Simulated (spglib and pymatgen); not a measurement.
Film: ZnCl2, P4₂/nmc, origin choice 1 (No. 137), a = b = 3.6854 Å, c = 10.8867 Å, α = β = γ = 90.00°.

Substrate: GaN, P6₃mc (No. 186), a = b = 3.1889 Å, c = 5.1924 Å, α = β = 90.00°, γ = 120.00°; face (001).

Question: Find a small coincidence cell for low-index faces of ZnCl2 on GaN (001), and its misfit.

Answer: One answer among several that fit: lattice matching after Zur and McGill, cells up to 250 Å², about 3 % in length and 1 % in angle, strain as put on the film; geometry alone, chemistry at the interface ignored.

| film face | film meshes | substrate meshes | area (Å²) | side 1 (Å) | side 2 (Å) | angle (°) | strain 1 (%) | strain 2 (%) |
|---|---|---|---|---|---|---|---|---|
| (001) | 12 | 19 | 167.3 | 8.44 | 19.91 | 84.8 | +2.4 | +0.3 |
| (100) | 6 | 28 | 246.6 | 11.05 | 22.32 | 90.0 | -0.1 | +2.5 |
| (110) | 3 | 20 | 176.1 | 11.05 | 15.94 | 90.0 | +1.5 | +2.0 |
| (101) | none | – | – | – | – | – | – | – |

GaN: Structure: Materials Project mp-804, relaxed with DFT.

The structure is the DFT-relaxed one (GGA, GGA+U or r2SCAN) of Materials Project entry mp-567279. By spglib and pymatgen, symprec 0.01 Å.
